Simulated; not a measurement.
Consider the following.

Cs₂LiAlF₆:
```cif
data_AlCs2F6Li
_chemical_formula_sum 'Cs2 Li1 Al1 F6'
_space_group_name_H-M_alt 'P 1'
_space_group_IT_number 1
_cell_length_a 6.19443
_cell_length_b 6.19443
_cell_length_c 4.96772
_cell_angle_alpha 90.000
_cell_angle_beta 90.000
_cell_angle_gamma 120.000
loop_
_space_group_symop_operation_xyz
  'x, y, z'
loop_
_atom_site_label
_atom_site_type_symbol
_atom_site_fract_x
_atom_site_fract_y
_atom_site_fract_z
_atom_site_occupancy
Cs1 Cs 0.33333 0.66667 0.22800 1
Cs2 Cs 0.66667 0.33333 0.77200 1
Li1 Li 0.00000 0.00000 0.00000 1
Al1 Al 0.00000 0.00000 0.50000 1
F1 F 0.86540 0.13460 0.27895 1
F2 F 0.13460 0.86540 0.72105 1
F3 F 0.86540 0.73081 0.27895 1
F4 F 0.13460 0.26919 0.72105 1
F5 F 0.26919 0.13460 0.27895 1
F6 F 0.73081 0.86540 0.72105 1
```

This is the r²SCAN-relaxed structure.

**Question.** All from r²SCAN in a plane-wave PAW code, unless another level is named. Estimate the Bader charges.

**Answer.** Cs +0.93, Li +0.91, Al +2.63, F -0.90 e.

Space group P-3m1. The first step of the workflow began from a Materials Project structure, measured or hypothetical; the Crystallography Open Database copy checked does not list it. Its standing as an ambient phase is unchecked. Symmetry was held in the r²SCAN relaxation; its stability against distortions is not shown here. Scalar-relativistic: spin–orbit coupling is off unless named, which matters more the heavier the elements.

Potentials: the later of the program's two PAW sets.
